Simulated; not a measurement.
In the unnamed program at the LDA level (PAW), Ti in the hexagonal phase (P6/mmm; Ti on 1a, Ti on 2d) relaxes to a = 4.451 Å, c = 2.770 Å.

Electronic character: metallic (no gap).

This is a known high-pressure phase of the composition, computed here at zero pressure and temperature. Symmetry was held in the LDA relaxation; whether a distortion lowers the energy is not shown. The run is not spin-polarised. Axis ratios of metals converge slowly with the k-mesh, so a and c are less sure than the volume.

Potentials: the earlier of the program's two PAW sets. The files were generated under PBE; for other functionals the program regenerates the frozen cores, and for LDA and PBEsol the local potential too.
